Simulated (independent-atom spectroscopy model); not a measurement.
X-ray reflectivity of V / SiC

Model calculation of the specular X-ray reflectivity by Parratt recursion with Névot-Croce roughness and Henke factors; no beam divergence or background; θ is the grazing angle of incidence, not 2θ. Photon energy 8047.8 eV; layers from the top.

```
layer  density (g/cm³)  thickness (nm)  roughness of its top (nm)
    V             5.59               6                       0.82
  SiC             3.21       substrate                       0.19
```

```
θ (°)  log₁₀ R
  0.1    -0.03
 0.15    -0.04
  0.2    -0.07
 0.25    -0.12
  0.3    -0.55
 0.35    -0.81
  0.4    -1.04
 0.45    -1.27
  0.5    -1.52
 0.55    -1.78
  0.6    -2.06
 0.65    -2.39
  0.7    -2.76
 0.75    -3.21
  0.8    -3.66
 0.85    -3.81
  0.9    -3.67
 0.95    -3.53
    1    -3.46
 1.05    -3.46
  1.1    -3.50
 1.15    -3.58
  1.2    -3.71
 1.25    -3.87
  1.3    -4.08
 1.35    -4.35
  1.4    -4.70
 1.45    -5.16
  1.5    -5.65
 1.55    -5.56
  1.6    -5.25
 1.65    -5.06
  1.7    -4.95
 1.75    -4.91
  1.8    -4.91
 1.85    -4.96
  1.9    -5.03
 1.95    -5.12
    2    -5.24
 2.05    -5.36
  2.1    -5.47
 2.15    -5.57
  2.2    -5.64
 2.25    -5.68
  2.3    -5.70
 2.35    -5.72
  2.4    -5.73
 2.45    -5.75
  2.5    -5.78
 2.55    -5.82
```

The reflectivity stays below one half from 0.3° on. Away from its ends the grid shows 2 minima deeper than 0.02 in log₁₀ R, and log₁₀ R is -5.8 at 2.55°.
